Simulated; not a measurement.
Ga2Pt (fluorite type, space group Fm-3m)

```
Ga2Pt
1.0
    0.00000     3.00448     3.00448
    3.00448     0.00000     3.00448
    3.00448     3.00448     0.00000
Ga Pt
2 1
Direct
  0.75000   0.75000   0.75000
  0.25000   0.25000   0.25000
  0.00000   0.00000   0.00000
```

The slice is a {100} plane (indices of the conventional cell) through the point (0.250, 0.250, 0.250) (fractional), spanned by u = [100] and v = [0 1 -1] in vectors of this cell: u (4.25 Å) and v (4.25 Å, at 90° to u). It covers one period; positions are fractions (u, v).

Calculation: PBE (plane waves to 420 eV, PAW, scalar-relativistic). k mesh 13×13×13. Inside the PAW spheres the values are not all-electron values, and peaks at nuclei hang on which shells count as valence. Ga2Pt is run without spin polarisation. Ga2Pt was relaxed with its symmetry unable to fall. Spin-orbit coupling is left out, though Pt is heavy. This is a high-temperature form of Ga2Pt.

Three fields on this plane, each scaled to ten steps between its own extremes (0 low, 9 high; the total valence density on a logarithmic scale, the potential cut 8 eV below its top; x marks points blanked near nuclei; v = 0 in the bottom row):

Map A
```
|xxxxxxxx84210000000001248xxxxxxx|
|xxxxxxxx74200000000000247xxxxxxx|
|xxxxxxx9631000000000001369xxxxxx|
|xxxxxxx7421000000000001247xxxxxx|
|xxxxxx853210000111000012358xxxxx|
|xxxxx86321011122222111012368xxxx|
|xxx975321112234444432211123579xx|
|88764321112346788876432111234678|
|44432211123579xxxxx9753211122344|
|222111012368xxxxxxxxx86321011122|
|11000012358xxxxxxxxxxx8532100001|
|0000001247xxxxxxxxxxxxx742100000|
|0000001369xxxxxxxxxxxxx963100000|
|000000247xxxxxxxxxxxxxxx74200000|
|000001248xxxxxxxxxxxxxxx84210000|
|000001248xxxxxxxxxxxxxxx84210000|
|000001248xxxxxxxxxxxxxxx84210000|
|000000247xxxxxxxxxxxxxxx74200000|
|0000001369xxxxxxxxxxxxx963100000|
|0000001247xxxxxxxxxxxxx742100000|
|11000012358xxxxxxxxxxx8532100001|
|222111012368xxxxxxxxx86321011122|
|44432211123579xxxxx9753211122344|
|88764321112346788876432111234678|
|xxx975321112234444432211123579xx|
|xxxxx86321011122222111012368xxxx|
|xxxxxx853210000111000012358xxxxx|
|xxxxxxx7421000000000001247xxxxxx|
|xxxxxxx9631000000000001369xxxxxx|
|xxxxxxxx74200000000000247xxxxxxx|
|xxxxxxxx84210000000001248xxxxxxx|
|xxxxxxxx84210000000001248xxxxxxx|
```

Map B
```
|xxxxxxxx16986544344568961xxxxxxx|
|xxxxxxxx27986544444568972xxxxxxx|
|xxxxxxx0389865555555689830xxxxxx|
|xxxxxxx0599876666666789950xxxxxx|
|xxxxxx037998888888888899730xxxxx|
|xxxxx02699999999999999999620xxxx|
|xxx003699999987666789999996300xx|
|11235799999753211123579999975321|
|66789999996300xxxxx0036999999876|
|999999999620xxxxxxxxx02699999999|
|88888899730xxxxxxxxxxx0379988888|
|6666789950xxxxxxxxxxxxx059987666|
|5555689830xxxxxxxxxxxxx038986555|
|444568972xxxxxxxxxxxxxxx27986544|
|344568961xxxxxxxxxxxxxxx16986544|
|334568961xxxxxxxxxxxxxxx16986543|
|344568961xxxxxxxxxxxxxxx16986544|
|444568972xxxxxxxxxxxxxxx27986544|
|5555689830xxxxxxxxxxxxx038986555|
|6666789950xxxxxxxxxxxxx059987666|
|88888899730xxxxxxxxxxx0379988888|
|999999999620xxxxxxxxx02699999999|
|66789999996300xxxxx0036999999876|
|11235799999753211123579999975321|
|xxx003699999987666789999996300xx|
|xxxxx02699999999999999999620xxxx|
|xxxxxx037998888888888899730xxxxx|
|xxxxxxx0599876666666789950xxxxxx|
|xxxxxxx0389865555555689830xxxxxx|
|xxxxxxxx27986544444568972xxxxxxx|
|xxxxxxxx16986544344568961xxxxxxx|
|xxxxxxxx16986543334568961xxxxxxx|
```

Map C
```
|xxxxxxxx15789999999998751xxxxxxx|
|xxxxxxxx25789999999998752xxxxxxx|
|xxxxxxx0368999999999998630xxxxxx|
|xxxxxxx1578999999999998751xxxxxx|
|xxxxxx036789998888999987630xxxxx|
|xxxxx03578888877777888887530xxxx|
|xxx013577887765555567788775310xx|
|11235677877653211123567787765321|
|55567788775310xxxxx0135778877655|
|777888887530xxxxxxxxx03578888877|
|88899987630xxxxxxxxxxx0367899998|
|9999998751xxxxxxxxxxxxx157899999|
|9999998630xxxxxxxxxxxxx036899999|
|999998752xxxxxxxxxxxxxxx25789999|
|999998751xxxxxxxxxxxxxxx15789999|
|999998751xxxxxxxxxxxxxxx15789999|
|999998751xxxxxxxxxxxxxxx15789999|
|999998752xxxxxxxxxxxxxxx25789999|
|9999998630xxxxxxxxxxxxx036899999|
|9999998751xxxxxxxxxxxxx157899999|
|88899987630xxxxxxxxxxx0367899998|
|777888887530xxxxxxxxx03578888877|
|55567788775310xxxxx0135778877655|
|11235677877653211123567787765321|
|xxx013577887765555567788775310xx|
|xxxxx03578888877777888887530xxxx|
|xxxxxx036789998888999987630xxxxx|
|xxxxxxx1578999999999998751xxxxxx|
|xxxxxxx0368999999999998630xxxxxx|
|xxxxxxxx25789999999998752xxxxxxx|
|xxxxxxxx15789999999998751xxxxxxx|
|xxxxxxxx15789999999998751xxxxxxx|
```

### Question
Assign the maps to these fields: electron localisation function (ELF); valence electron density; electrostatic potential energy of an electron, from the cell's mean.

### Answer
A is the valence electron density; B is the electron localisation function (ELF); C is the electrostatic potential energy of an electron, from the cell's mean.
